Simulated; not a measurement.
SiSn:
```yaml
crystal:
  lattice:
    - [3.44392, 0.00000, 0.00000]
    - [0.00000, 3.44392, 0.00000]
    - [0.00000, 0.00000, 3.44392]
  atoms:
    - { symbol: Sn, position: [0.00000, 0.00000, 0.00000] }
    - { symbol: Si, position: [0.50000, 0.50000, 0.50000] }
```

Relaxed with PBEsol. Special points in fractions of this cell's reciprocal vectors: Γ (0.000, 0.000, 0.000); X (0.000, 0.500, 0.000); M (0.500, 0.500, 0.000); R (0.500, 0.500, 0.500).

Question: List the band energies nearest the Fermi level at these points for PBEsol (plane waves, PAW).

Answer: In eV from the Fermi level; about four levels below and three above (degenerate sets whole), none deeper than 8.9 eV; … stands for higher levels left out; points with the same levels are listed once.

| k | below | above |
|---|---|---|
| Γ | -1.07 -0.53 -0.53 -0.53 | 3.50 3.50 … |
| X | – | 2.28 2.28 2.98 |
| M | -6.53 -6.39 -5.25 -5.25 | 3.19 5.77 6.45 6.45 |
| R | -1.94 -1.94 -1.94 -1.87 -1.87 -1.87 | … |

Space group Pm-3m (CsCl type). The cell is a constructed one: a structure type filled with these elements; neither database checked (COD, Materials Project) lists it. Its standing as an ambient phase is unchecked. The cell was relaxed with PBEsol under the symmetry of its start. At this level the phase comes out marginally unstable against tetragonal shear (C11 − C12 about −2 GPa); so small a value in a metal can change sign with k-mesh and smearing, so this isn't settled. Spin–orbit coupling is left out wherever it is not named.

Potentials: the later of the program's two PAW sets.
